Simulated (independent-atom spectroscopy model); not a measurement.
**Hf₄Si₃Cu: ion backscattering**

Material: Hf₄Si₃Cu, density 10.357 g/cm³ (from a DFT-relaxed cell). Simulated ion backscattering from a thin film (Rutherford cross sections with L'Ecuyer screening, mean atomic weights, no energy loss or resonances); ideal resolution, and atoms about as light as the ion give no peak.

Conditions: 2.3 MeV ⁴He ions, scattering angle 150°.

```csv
energy (keV),assignment,relative intensity,kinematic factor,cross section (b/sr)
1346,Si,2.8,0.5852,0.213
1818,Cu,4.1,0.7903,0.936
2115,Hf,100.0,0.9197,5.75
```
